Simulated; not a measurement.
BN:
```xyz
2
Lattice="0.0000 1.7899 1.7899 1.7899 0.0000 1.7899 1.7899 1.7899 0.0000" Properties=species:S:1:pos:R:3 pbc="T T T"
B      0.0000     0.0000     0.0000
N      0.8950     0.8950     0.8950
```

Cartesian axes are those of the cell as given.

Problem. Give the high-frequency dielectric tensor and the Born effective charge tensors of the independent atoms from DFPT, the unnamed program at the LDA level (PAW).

Solution. 
ε∞:
```
4.57  0.00  0.00
0.00  4.57  0.00
0.00  0.00  4.57
```
Z* of atom 1 (B), rows: field, columns: displacement, in e:
```
1.88  0.00  0.00
0.00  1.88  0.00
0.00  0.00  1.88
```
Z* of atom 2 (N), rows: field, columns: displacement, in e:
```
-1.88   0.00   0.00
 0.00  -1.88   0.00
 0.00   0.00  -1.88
```

Space group F-43m (zinc blende). Symmetry was held in the LDA relaxation.

Potentials: the earlier of the program's two PAW sets. The files were generated under PBE; for other functionals the program regenerates the frozen cores, and for LDA and PBEsol the local potential too.
